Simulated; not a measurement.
A: Sn (diamond), a = b = c = 6.540 Å, α = β = γ = 90.00°
B: hypothetical ZrSe2 (fluorite), a = b = c = 6.508 Å, α = β = γ = 90.00°
C: Rb2PdF6 (space group Fm-3m), a = b = c = 8.5633 Å, α = β = γ = 90.00°

Scan: energy against volume (even scaling of the relaxed cell, symmetry kept). All come from one method, each on a k mesh of its own. All were relaxed with their symmetry unable to fall. Rb2PdF6 is run without spin polarisation and with no Hubbard U. ZrSe2 is run without spin polarisation. ZrSe2 was placed on the fluorite prototype; in this space group it isn't among the measured cells at hand, so it is a hypothetical phase, unless it forms under other conditions; the measured ambient cells at hand have space group No. 164.

**Question.** Order them by bulk modulus (fitted) (lowest first) at the level PBEsol (plane waves to 420 eV, PAW, scalar-relativistic).

**Answer.** C (17.3 GPa), A (41.4 GPa), B (91.9 GPa)

(Under strain, the slope of the energy per volume gives the stress and its curvature an elastic modulus.)
